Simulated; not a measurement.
HfF$_{4}$ in space group C2/c (No. 15; Pearson symbol mS60) at seven volumes, DFT-r²SCAN with PAW potentials, shape and atoms relaxed at each. One row is withheld.

```json
[
 {"V (Å³/atom)": "10.969", "P (GPa)": "15.99", "gap on the k-mesh (eV)": "6.34"},
 {"V (Å³/atom)": "11.330", "P (GPa)": "?", "gap on the k-mesh (eV)": "?"},
 {"V (Å³/atom)": "11.692", "P (GPa)": "4.67", "gap on the k-mesh (eV)": "6.23"},
 {"V (Å³/atom)": "12.053", "P (GPa)": "0.00", "gap on the k-mesh (eV)": "6.16"},
 {"V (Å³/atom)": "12.415", "P (GPa)": "-4.04", "gap on the k-mesh (eV)": "6.09"},
 {"V (Å³/atom)": "12.777", "P (GPa)": "-7.39", "gap on the k-mesh (eV)": "6.03"},
 {"V (Å³/atom)": "13.138", "P (GPa)": "-9.94", "gap on the k-mesh (eV)": "6.00"}
]
```

Fit the shown pressures and predict the withheld one.

Third-order Birch–Murnaghan: P = (3/2)B₀(x^(7/2) − x^(5/2))[1 + (3/4)(B′ − 4)(x − 1)] with x = (V₀/V)^(2/3). Least squares on the six rows gives V₀ = 12.051 Å³/atom, B₀ = 139.9 GPa, B′ = 4.18. At V = 11.330, x = 1.0420 and P = 9.82 GPa. The run itself gave 10.02 GPa.

Do the same for the gap.

A parabola in y = ln(V/V₀) gives E_g = 6.16 + (-2.0)y + (0)y² eV; at y = -0.0617 that is 6.28 eV. The run gave 6.29 eV.

The first step of the workflow began from a Materials Project structure, measured or hypothetical; the Crystallography Open Database files this formula in space group No. 15, but the cells were not matched. Its standing as an ambient phase is unchecked. Symmetry was held in the r²SCAN relaxation; whether a distortion lowers the energy is not shown. The run is not spin-polarised. Scalar-relativistic: spin–orbit coupling is off unless named, which matters more the heavier the elements.

Potentials: the earlier of the program's two PAW sets. The files were generated under PBE; for other functionals the program regenerates the frozen cores, and for LDA and PBEsol the local potential too.
